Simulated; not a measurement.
Li2Se (anti-fluorite, Fm-3m) at seven volumes, r²SCAN (plane waves, PAW), scaled uniformly. One row is withheld.

```json
[
 {"V (Å³/atom)": "16.260", "P (GPa)": "3.99", "gap on the k-mesh (eV)": "3.39"},
 {"V (Å³/atom)": "16.797", "P (GPa)": "2.46", "gap on the k-mesh (eV)": "3.43"},
 {"V (Å³/atom)": "17.333", "P (GPa)": "?", "gap on the k-mesh (eV)": "?"},
 {"V (Å³/atom)": "17.869", "P (GPa)": "0.00", "gap on the k-mesh (eV)": "3.48"},
 {"V (Å³/atom)": "18.405", "P (GPa)": "-0.99", "gap on the k-mesh (eV)": "3.50"},
 {"V (Å³/atom)": "18.941", "P (GPa)": "-1.84", "gap on the k-mesh (eV)": "3.51"},
 {"V (Å³/atom)": "19.477", "P (GPa)": "-2.57", "gap on the k-mesh (eV)": "3.53"}
]
```

Fit the shown pressures and predict the withheld one.

P = (3/2)B₀(x^(7/2) − x^(5/2))[1 + (3/4)(B′ − 4)(x − 1)] with x = (V₀/V)^(2/3). Least squares on the six rows gives V₀ = 17.868 Å³/atom, B₀ = 35.3 GPa, B′ = 3.87. At V = 17.333, x = 1.0205 and P = 1.14 GPa. The run itself gave 1.14 GPa.

Do the same for the gap.

A parabola in y = ln(V/V₀) gives E_g = 3.48 + (0.7)y + (-2)y² eV; at y = -0.0304 that is 3.46 eV. The run gave 3.45 eV.

The cell was relaxed with r²SCAN under the symmetry of its start. Scalar-relativistic: spin–orbit coupling is off unless named, which matters more the heavier the elements.

Potentials: the later of the program's two PAW sets.
